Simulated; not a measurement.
BaAlSiH in space group P3m1 (No. 156; Ba on 1a, Al on 1c, Si on 1b, H on 1c), DFT-PBE with PAW potentials, all energies at zero smearing, with the estimated change up to a 700 eV cutoff added, with one set of potentials and settings (totals compare only within such a set). Cell of 4 atoms (1 Ba, 1 Al, 1 Si, 1 H): -7140.544 eV.

```tsv
element	reference phase	E (eV/atom)
Ba	Im-3m, 1 atoms in the cell	-5949.5401
Al	Fm-3m, 1 atoms in the cell	-537.5049
Si	Fd-3m, 2 atoms in the cell	-635.8096
H	Cmce, 4 atoms in the cell	-15.8838
```

Formation energy per atom, worked out: (-7140.544 − 1×(-5949.5401) − 1×(-537.5049) − 1×(-635.8096) − 1×(-15.8838))/4 = -0.451 eV/atom (-44 kJ per mol of atoms), at 0 K, without zero-point energy or fitted corrections.

The workflow started from a Materials Project entry (that database holds measured and hypothetical structures alike); the Crystallography Open Database copy checked does not list it. Whether it is the stable phase at ambient conditions was not checked. The cell was relaxed with PBE under the symmetry of its start; whether a distortion lowers the energy is not shown. The references are the lowest solids computed at this level, not always the standard phases (solids in place of the gases). Spin–orbit coupling is left out wherever it is not named.

Potentials: the later of the program's two PAW sets.
